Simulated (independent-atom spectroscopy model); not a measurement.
Model calculation of the specular X-ray reflectivity by Parratt recursion with Névot-Croce roughness and Henke factors; no beam divergence or background; θ is the grazing angle of incidence, not 2θ. Photon energy 10000 eV (λ = 1.2398 Å).

Question: A film of V lies on SiO₂ (density 2.2 g/cm³, roughness 0.8 nm). What thickness, density and surface roughness give this curve?

```
θ (°)  log₁₀ R
 0.07    -0.02
 0.09    -0.02
 0.11    -0.03
 0.13    -0.03
 0.15    -0.04
 0.17    -0.05
 0.19    -0.06
 0.21    -0.07
 0.23    -0.10
 0.25    -0.15
 0.27    -0.37
 0.29    -0.67
 0.31    -1.01
 0.33    -1.23
 0.35    -1.13
 0.37    -1.70
 0.39    -1.65
 0.41    -1.49
 0.43    -1.88
 0.45    -2.23
 0.47    -1.85
 0.49    -1.92
 0.51    -2.44
 0.53    -2.42
 0.55    -2.13
 0.57    -2.27
 0.59    -2.78
 0.61    -2.66
 0.63    -2.40
 0.65    -2.54
 0.67    -3.00
 0.69    -2.91
 0.71    -2.66
 0.73    -2.75
 0.75    -3.15
 0.77    -3.17
 0.79    -2.90
 0.81    -2.93
 0.83    -3.26
 0.85    -3.40
 0.87    -3.14
 0.89    -3.11
 0.91    -3.35
 0.93    -3.58
 0.95    -3.37
 0.97    -3.28
 0.99    -3.44
 1.01    -3.70
 1.03    -3.59
 1.05    -3.46
 1.07    -3.54
 1.09    -3.78
 1.11    -3.79
 1.13    -3.64
 1.15    -3.66
 1.17    -3.84
 1.19    -3.94
 1.21    -3.82
 1.23    -3.78
 1.25    -3.91
```

Answer: The curve was made with thickness 40 nm, density 5.67 g/cm³ and roughness 0.15 nm. In a fit the fringe spacing fixes the thickness, the fringe contrast, and the critical angle where the film's is the higher one, the density, and the decay at high angle the roughness. Three successive clear minima on this grid, from 1.01° to 1.19°, give λ/(2Δsin θ) ≈ 39 nm without a refraction correction.
